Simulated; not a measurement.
GaN:
```
CELL_PARAMETERS angstrom
      3.21712     0.00000     0.00000
     -1.60856     2.78610     0.00000
      0.00000     0.00000    10.49533
ATOMIC_POSITIONS crystal
  Ga 0.00000 0.00000 0.00051
  Ga 0.00000 0.00000 0.50051
  Ga 0.66667 0.33333 0.75022
  Ga 0.33333 0.66667 0.25022
  N  0.00000 0.00000 0.81252
  N  0.00000 0.00000 0.31252
  N  0.66667 0.33333 0.56238
  N  0.33333 0.66667 0.06238
```

Relaxed with PBE.

Give charges and volumes of the independent atoms from Bader basins, with the unnamed program at the PBE level (PAW).



```json
[
 {"atom": "Ga1", "Bader charge (e)": "+1.55", "Bader volume (Å³)": "9.8"},
 {"atom": "Ga3", "Bader charge (e)": "+1.54", "Bader volume (Å³)": "10.0"},
 {"atom": "N5", "Bader charge (e)": "-1.55", "Bader volume (Å³)": "13.5"},
 {"atom": "N7", "Bader charge (e)": "-1.55", "Bader volume (Å³)": "13.6"}
]
```

Space group P6_3mc. The cell is a constructed one: a structure type filled with these elements. Its sites differ from those of the usual phase in this space group: another stacking or structure type. Symmetry was held in the PBE relaxation; phonons on a q-mesh show no instability.

Potentials: the later of the program's two PAW sets.
